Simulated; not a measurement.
Monolayer In2OS2 (polar In2Se3 (zinc-blende-like, planes S-In-S-In-O)-type, P3m1 in the vacuum cell, 5 atoms) under equal strain ε along x and y, atoms relaxed, r²SCAN+D4 in a plane-wave PAW code. Strained cells keep size and symmetry, so buckling is not allowed; words on stability below refer to the unstrained layer.

```tsv
ε (%)	tension xx (N/m)	gap on the k-mesh (eV)
-4	?	?
-2	-3.40	0.90
0	0.00	1.01
2	2.83	1.09
4	5.17	1.13
```

Q: Fit the shown tensions and predict the withheld one.

A: A parabola gives σ = -0.01 + 156.0ε + (-663)ε² N/m, whose slope estimates C11 + C12. At ε = -0.04 that is -7.31 N/m. The run itself gave -7.44 N/m.

Q: Do the same for the gap, with a straight line.

A: E_g = 0.99 + (3.85)ε eV gives 0.84 eV. The run gave 0.75 eV, so a line does not hold over the range.

The layer was typed in or built on a layer type; whether it exists free-standing was not checked. The cell was relaxed with r²SCAN+D4 under the symmetry of its start; its stability against distortions is not shown here. Spin–orbit coupling is left out wherever it is not named.

Potentials: the later of the program's two PAW sets.
